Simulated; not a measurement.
**How the vibrations of Sn₃O change with volume**

Level of theory: DFT PBEsol, scalar-relativistic, plane waves, PAW. Settings: 420 eV plane-wave cutoff, Γ-centred 6×6×6 mesh, Fermi-Dirac smearing of 0.15 eV. No spin polarisation. Phonons by linear response, acoustic sum rule imposed.

Relaxed structure:
```cif
data_structure
_symmetry_space_group_name_H-M 'P6_322'
_symmetry_Int_Tables_number 182
_cell_length_a 5.7747
_cell_length_b 5.7747
_cell_length_c 5.9979
_cell_angle_alpha 90.000
_cell_angle_beta 90.000
_cell_angle_gamma 120.000
_cell_volume 173.22
loop_
_atom_site_label
_atom_site_type_symbol
_atom_site_symmetry_multiplicity
_atom_site_Wyckoff_symbol
_atom_site_fract_x
_atom_site_fract_y
_atom_site_fract_z
_atom_site_occupancy
Sn1 Sn 6 g 0.32984 0.00000 0.00000 1
O1 O 2 c 0.33333 0.66667 0.25000 1
```

Its imaginary modes show that this cell, built by swapping an element in a database structure, isn't a minimum of the energy. In a metal, frequencies depend on the k mesh and the smearing, soft modes most. Spin–orbit coupling is left out, which matters for heavy elements. A semilocal functional can close a gap that the real compound has.

Cells at 0.98 and 1.02 times the equilibrium volume were relaxed in shape and atoms as far as symmetry leaves them free; γ = −d ln ν / d ln V, modes matched by rank.

(1) Give the optical frequencies at Γ (cm⁻¹) at the three volumes and the mode Grüneisen parameters.

(2) What pressures hold the two strained cells, and what bulk modulus follows?

Results:

(1)
| 0.98 V | V | 1.02 V | γ | degeneracy |
| --- | --- | --- | --- | --- |
| 126i | 136i | 145i | – | 1 |
| 114i | 125i | 134i | – | 2 |
| 25i | 34i | 43i | – | 2 |
| 42 | 36 | 30 | 8.84 | 2 |
| 47 | 44 | 43 | 2.31 | 2 |
| 72 | 67 | 63 | 3.48 | 2 |
| 79 | 76 | 74 | 1.80 | 1 |
| 83 | 79 | 75 | 2.27 | 1 |
| 84 | 79 | 76 | 2.62 | 1 |
| 85 | 81 | 77 | 2.40 | 2 |
| 114 | 108 | 102 | 2.90 | 1 |
| 136 | 128 | 122 | 2.68 | 2 |
| 157 | 152 | 148 | 1.44 | 1 |
| 169 | 163 | 160 | 1.39 | 1 |

i marks imaginary modes: the cell is unstable against these displacements at all three volumes, and γ isn't given for them.

(2) 1.32 GPa at 0.98 V and -1.16 GPa at 1.02 V, so B = −dP/d ln V ≈ 62 GPa.

Wall time of the runs, where recorded: PBEsol cell relaxation (8 atoms), 41 s; PBEsol fixed-volume relaxation (2 runs, 8 atoms), 66 to 68 s each; PBEsol phonon run (3 runs), 5.7 to 7.3 min each. They ran on 2 threads of various AMD EPYC and Intel Xeon processors. Launch command: `dft run input.yaml --threads 2 --pin off --max-ram 6144MiB --backend cpu --events-out ev --progress --plain --runs-dir out`. This isn't a like-for-like benchmark. The hosts were shared with other jobs. The program was a development build.
